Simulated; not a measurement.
TiSi in space group Pnma (No. 62; Ti on 4c, Si on 4c) at seven volumes, PBEsol (plane waves, PAW), shape and atoms relaxed at each. One row is withheld.

```json
[
 {"V (Å³/atom)": "13.196", "P (GPa)": "?"},
 {"V (Å³/atom)": "13.631", "P (GPa)": "10.89"},
 {"V (Å³/atom)": "14.066", "P (GPa)": "5.03"},
 {"V (Å³/atom)": "14.501", "P (GPa)": "0.00"},
 {"V (Å³/atom)": "14.936", "P (GPa)": "-4.32"},
 {"V (Å³/atom)": "15.371", "P (GPa)": "-8.02"},
 {"V (Å³/atom)": "15.806", "P (GPa)": "-11.18"}
]
```

### Question
Fit the shown pressures and predict the withheld one.

### Answer
P = (3/2)B₀(x^(7/2) − x^(5/2))[1 + (3/4)(B′ − 4)(x − 1)] with x = (V₀/V)^(2/3). Least squares on the six rows gives V₀ = 14.501 Å³/atom, B₀ = 155 GPa, B′ = 4.13. At V = 13.196, x = 1.0649 and P = 17.77 GPa. The run itself gave 17.71 GPa.

The workflow started from a Materials Project entry (that database holds measured and hypothetical structures alike); the Crystallography Open Database copy checked does not list it. The cell is of the FeB type, the structure known for TiSi. Its stability against other phases was not computed here. The PBEsol relaxation kept the symmetry of its start; of distortions, only those at the zone centre were tested. The run is not spin-polarised.

Potentials: the later of the program's two PAW sets.
